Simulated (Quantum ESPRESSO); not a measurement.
Pb$_{2}$SeS has the tetragonal space group P4/mmm (No. 123), Pearson symbol tP4. Lattice parameters: a = b = 4.2400 Å, c = 6.0195 Å, α = β = γ = 90.00°. S on 1b sees 6 Pb at 2.998–3.010 Å (octahedral). Se on 1c is coordinated by 6 Pb at 2.998–3.010 Å (octahedral). Pb1 on 1a sees 4 Se at 2.998 Å and 2 S at 3.010 Å (octahedral). Pb2 on 1d is surrounded by 4 S at 2.998 Å and 2 Se at 3.010 Å (octahedral). (Neighbours: up to the widest gap in distance over summed covalent radii, below 1.35, at either atom; cation-cation contacts left out.)

Cell and atoms were relaxed with PBEsol from Materials Project entry mp-1219943, within its symmetry.

What does PBE (stringent potentials; pw.x of Quantum ESPRESSO, ONCV potentials, without SOC) give for the electronic structure near the Fermi level?

The PBE gap is direct, 0.16 eV at R. Spin-orbit coupling is left out; with 6p states at a band edge it can lower the gap by many tenths of an eV, most of a small gap. So small a PBE gap in heavy elements may be inverted, where one-shot corrections to single bands mislead.

The structure is a Materials Project entry; no match was found in the copy of COD used, and its stability was not checked.
